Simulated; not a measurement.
ThPdGe (BaPtSb-type structure)

The computed numbers are results of LDA, scalar-relativistic (no spin polarisation) in a plane-wave PAW code at 420 eV, Γ-centred 8×8×8 mesh, 0.05 eV Gaussian smearing. The datasets are the program's generated set soft_2.

```
Th Pd Ge
1.0
     4.37963    0.00000    0.00000
    -2.18981    3.79287    0.00000
     0.00000    0.00000    3.68166
Th Pd Ge
1 1 1
Direct
  0.00000 0.00000 0.00000
  0.66667 0.33333 0.50000
  0.33333 0.66667 0.50000
```

The structure was built from a prototype; whether the compound forms in it isn't claimed.

The cell above was scaled in volume, and shape and atoms were relaxed at each volume within its symmetry. Energies are counted from the cell above.

Cell and atoms are those of this level's equilibrium.

| V (Å³/atom) | ΔE (meV/atom) | P from the stress (GPa) |
| --- | --- | --- |
| 19.570 | 13.49 | 5.32 |
| 19.978 | 3.44 | 2.62 |
| 20.386 | 0.00 | 0.04 |
| 20.793 | 2.84 | -2.30 |
| 21.201 | 11.33 | -4.42 |

**Question.** Do the energies and the pressures agree? Compare −ΔE/ΔV between neighbouring points (1 meV/Å³ = 0.1602 GPa) with the mean of their pressures.

**Answer.** 
| interval (Å³/atom) | −ΔE/ΔV (GPa) | mean P (GPa) |
| --- | --- | --- |
| 19.57 to 19.98 | 4.0 | 4.0 |
| 19.98 to 20.39 | 1.4 | 1.3 |
| 20.39 to 20.79 | -1.1 | -1.1 |
| 20.79 to 21.20 | -3.3 | -3.4 |
They differ by 0.02 GPa at most.

**Question.** What do the two routes give for V0, B0 and B0′?

**Answer.** A third-order Birch–Murnaghan fit of the energies: V0 = 20.40 Å³/atom, B0 = 121 GPa, B0′ = 2.9. A polynomial of P in ln V, with B = −dP/d ln V at P = 0: V0 = 20.39 Å³/atom, B0 = 123 GPa, B0′ = 3.2.

B0·V0 = 121.2 GPa × 20.40 Å³ = 15.44 eV/atom sets the scale: near the minimum ΔE ≈ ½ B0 V0 x², with x = V/V0 − 1, and a pressure of 1.2 GPa squeezes the volume by about 1 %. At the ends of the curve: x = −4.1 % predicts 12.8 meV/atom and the run gives 13.5; x = +3.9 % predicts 11.9 meV/atom and the run gives 11.3. Compression costs more and expansion less than the parabola says, since the crystal stiffens as it shrinks; B0′ measures that.

No spin–orbit coupling, a notable omission for heavy elements. The run is a metal.

Wall-clock times with 3 atoms in the input, where recorded: LDA fixed-volume relaxation (4 runs), 14 to 18 s each; LDA single point, 16 s. They ran on 4 threads (processor not recorded). Each time covers all that its run computed. The program was a development build.
